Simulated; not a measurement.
LiNbO₃ (R3c), relaxed with r²SCAN (plane waves, PAW): a = b = 5.1369 Å, c = 13.8861 Å, α = β = 90.00°, γ = 120.00°.

* **gap (eV)**: 4.01
* **ΔH_f (eV/atom)**: -2.77
* **B₀ by P(V) fit (GPa)**: 112
* **electron conductivity mass (mₑ)**: 1.1

Question: The same phase is relaxed and computed with PBE in the same code. What are the cell and these values now?

Answer: a = 5.190 Å, b = 5.190 Å, c = 14.017 Å, α = 90.00°, β = 90.00°, γ = 120.00°.

- gap (eV) = 3.54
- ΔH_f (eV/atom) = -2.56
- B₀ by P(V) fit (GPa) = 97.9
- electron conductivity mass (mₑ) = 1.1

All cells were relaxed under the symmetry of their starts (and spin orders); stability against distortions was not tested throughout. Named crystals with no word on spin ran without spin polarisation. Scalar-relativistic: spin–orbit coupling is off unless named, which matters more the heavier the elements.

Potentials: the earlier of the program's two PAW sets. The files were generated under PBE; for other functionals the program regenerates the frozen cores, and for LDA and PBEsol the local potential too.

The program is a plane-wave DFT code.

Formation energies count from the lowest solids of the elements computed at the same level, not from gases.
